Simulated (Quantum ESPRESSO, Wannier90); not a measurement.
## Wannierisation of Rb$_{2}$S (anti-fluorite)

Materials Project entry mp-8041; symmetrised, unrelaxed at this level. COD (Crystallography Open Database) has the formula in 2 space groups, this one among them (matched by group alone). Computed values, not measurements, from PBEsol: Quantum ESPRESSO (norm-conserving PseudoDojo potentials, cutoff 42 Ry, no spin polarisation, no spin-orbit coupling) on a Γ-centred 8×8×8 mesh, then Wannier90. Density: 8×8×8 mesh, Gaussian smearing 0.01 Ry.

On the energy scale of pw.x, whose zero is arbitrary, the valence-band maximum lies at 3.12 eV.

Input w.win:

```
num_bands = 4
num_wann = 4
exclude_bands = 1-8,13-21
num_iter = 1000
conv_tol = 1.0e-4
conv_window = 4
write_hr = true
write_u_matrices = true
begin projections
S: sp3
end projections
begin unit_cell_cart
ang
    0.0000000000    3.8886600000    3.8886600000
    3.8886600000    0.0000000000    3.8886600000
    3.8886600000    3.8886600000    0.0000000000
end unit_cell_cart
begin atoms_frac
Rb  -0.2500000000 -0.2500000000 -0.2500000000
Rb   0.2500000000  0.2500000000  0.2500000000
S    0.0000000000  0.0000000000  0.0000000000
end atoms_frac
mp_grid = 8 8 8
begin kpoints
0.0000000000 0.0000000000 0.0000000000
0.0000000000 0.0000000000 0.1250000000
0.0000000000 0.0000000000 0.2500000000
... (509 more lines: the 8x8x8 mesh through Gamma)
end kpoints
```

Input of pw2wannier90.x that gives the overlap and projection files (equivalent; here they were cut from one run over all bands):

```
&inputpp
  outdir = './out'
  prefix = 'pwscf'
  seedname = 'w'
  write_amn = .true.
  write_mmn = .true.
/
```

Output w.wout (banner and timings cut):

```
                                    ------
                                    SYSTEM
                                    ------

                              Lattice Vectors (Ang)
                    a_1     0.000000   3.888660   3.888660
                    a_2     3.888660   0.000000   3.888660
                    a_3     3.888660   3.888660   0.000000

                   Unit Cell Volume:     117.60612  (Ang^3)

                        Reciprocal-Space Vectors (Ang^-1)
                    b_1    -0.807886   0.807886   0.807886
                    b_2     0.807886  -0.807886   0.807886
                    b_3     0.807886   0.807886  -0.807886

 *----------------------------------------------------------------------------*
 |   Site       Fractional Coordinate          Cartesian Coordinate (Ang)     |
 +----------------------------------------------------------------------------+
 | rb   1  -0.25000  -0.25000  -0.25000   |   -1.94433  -1.94433  -1.94433    |
 | rb   2   0.25000   0.25000   0.25000   |    1.94433   1.94433   1.94433    |
 | s    1   0.00000   0.00000   0.00000   |    0.00000   0.00000   0.00000    |
 *----------------------------------------------------------------------------*
                                ------------
                                K-POINT GRID
                                ------------

             Grid size =  8 x  8 x  8      Total points =  512

 *---------------------------------- MAIN ------------------------------------*
 |  Number of Wannier Functions               :                 4             |
 |  Number of Objective Wannier Functions     :                 4             |
 |  Number of input Bloch states              :                 4             |
 |  Output verbosity (1=low, 5=high)          :                 1             |
 |  Timing Level (1=low, 5=high)              :                 1             |
 |  Optimisation (0=memory, 3=speed)          :                 3             |
 |  Length Unit                               :               Ang             |
 |  Post-processing setup (write *.nnkp)      :                 F             |
 |  Using Gamma-only branch of algorithms     :                 F             |
 *----------------------------------------------------------------------------*
 *------------------------------- WANNIERISE ---------------------------------*
 |  Total number of iterations                :              1000             |
 |  Number of CG steps before reset           :                 5             |
 |  Trial step length for line search         :             2.000             |
 |  Convergence tolerence                     :         0.100E-03             |
 |  Convergence window                        :                 4             |
 |  Iterations between writing output         :                 1             |
 |  Iterations between backing up to disk     :               100             |
 |  Write r^2_nm to file                      :                 F             |
 |  Write xyz WF centres to file              :                 F             |
 |  Write on-site energies <0n|H|0n> to file  :                 F             |
 |  Use guiding centre to control phases      :                 F             |
 |  Use phases for initial projections        :                 F             |
 *----------------------------------------------------------------------------*
 *-------------------------------- PLOTTING ----------------------------------*
 |  Plotting Hamiltonian in WF basis          :                 T             |
 *----------------------------------------------------------------------------*

       ... (k-mesh section left out)

 Starting a new Wannier90 calculation ...

 Reading overlaps from w.mmn

 Reading projections from w.amn

 *------------------------------- WANNIERISE ---------------------------------*
 +--------------------------------------------------------------------+<-- CONV
 | Iter  Delta Spread     RMS Gradient      Spread (Ang^2)            |<-- CONV
 +--------------------------------------------------------------------+<-- CONV

 ------------------------------------------------------------------------------
 Initial State
  WF centre and spread    1  (  0.295945,  0.295945,  0.295945 )     2.75279034
  WF centre and spread    2  (  0.295945, -0.295945, -0.295945 )     2.75279034
  WF centre and spread    3  ( -0.295945,  0.295945, -0.295945 )     2.75279034
  WF centre and spread    4  ( -0.295945, -0.295945,  0.295945 )     2.75279035
  Sum of centres and spreads ( -0.000000,  0.000000,  0.000000 )    11.01116138

      0     0.110E+02     0.0000000000       11.0111613768  <-- CONV
        O_D=      0.0017253 O_OD=      1.0751471 O_TOT=     11.0111614 <-- SPRD
 ------------------------------------------------------------------------------
      1    -0.138E-02     0.0266179462       11.0097810541  <-- CONV
        O_D=      0.0012996 O_OD=      1.0741924 O_TOT=     11.0097811 <-- SPRD
      2    -0.350E-03     0.0183802414       11.0094306654  <-- CONV
        O_D=      0.0011864 O_OD=      1.0739553 O_TOT=     11.0094307 <-- SPRD
      3    -0.115E-03     0.0109339872       11.0093151712  <-- CONV
        O_D=      0.0011549 O_OD=      1.0738714 O_TOT=     11.0093152 <-- SPRD
      4    -0.557E-04     0.0074102266       11.0092594550  <-- CONV
        O_D=      0.0011406 O_OD=      1.0738299 O_TOT=     11.0092595 <-- SPRD
      5    -0.242E-04     0.0051952230       11.0092352435  <-- CONV
        O_D=      0.0011332 O_OD=      1.0738130 O_TOT=     11.0092352 <-- SPRD
      6    -0.593E-05     0.0028839593       11.0092293106  <-- CONV
        O_D=      0.0011318 O_OD=      1.0738086 O_TOT=     11.0092293 <-- SPRD
      7    -0.715E-06     0.0010785662       11.0092285956  <-- CONV
        O_D=      0.0011319 O_OD=      1.0738077 O_TOT=     11.0092286 <-- SPRD
             <<<     Delta < 1.000E-04  over  4 iterations     >>>
             <<< Wannierisation convergence criteria satisfied >>>
 Final State
  WF centre and spread    1  (  0.296149,  0.296149,  0.296149 )     2.75230715
  WF centre and spread    2  (  0.296149, -0.296149, -0.296149 )     2.75230715
  WF centre and spread    3  ( -0.296149,  0.296149, -0.296149 )     2.75230715
  WF centre and spread    4  ( -0.296149, -0.296149,  0.296149 )     2.75230715
  Sum of centres and spreads ( -0.000000,  0.000000,  0.000000 )    11.00922860

         Spreads (Ang^2)       Omega I      =     9.934288964
        ================       Omega D      =     0.001131945
                               Omega OD     =     1.073807686
    Final Spread (Ang^2)       Omega Total  =    11.009228596
```
